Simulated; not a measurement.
MgAl3N3O in space group Pm (No. 6; Pearson symbol mP8) at seven volumes, PBEsol (plane waves, PAW), shape and atoms relaxed at each. One row is withheld.

| V (Å³/atom) | P (GPa) | gap on the k-mesh (eV) |
|---|---|---|
| 9.948 | 18.66 | 2.35 |
| 10.276 | 11.50 | 2.15 |
| 10.604 | 5.33 | 1.96 |
| 10.932 | 0.00 | 1.80 |
| 11.260 | -4.57 | 1.65 |
| 11.588 | ? | ? |
| 11.916 | -11.84 | 1.39 |

Question: Fit the shown pressures and predict the withheld one.

Answer: Third-order Birch–Murnaghan: P = (3/2)B₀(x^(7/2) − x^(5/2))[1 + (3/4)(B′ − 4)(x − 1)] with x = (V₀/V)^(2/3). Least squares on the six rows gives V₀ = 10.933 Å³/atom, B₀ = 163.6 GPa, B′ = 4.02. At V = 11.588, x = 0.9620 and P = -8.47 GPa. The run itself gave -8.49 GPa.

Question: Do the same for the gap.

Answer: A parabola in y = ln(V/V₀) gives E_g = 1.80 + (-5.3)y + (6)y² eV; at y = 0.0582 that is 1.51 eV. The run gave 1.51 eV.

The start of the workflow was typed in or built on a structure type; neither database checked (COD, Materials Project) lists it. Its standing as an ambient phase is unchecked. The cell was relaxed with PBEsol under the symmetry of its start; whether a distortion lowers the energy is not shown.

Potentials: the earlier of the program's two PAW sets. The files were generated under PBE; for other functionals the program regenerates the frozen cores, and for LDA and PBEsol the local potential too.
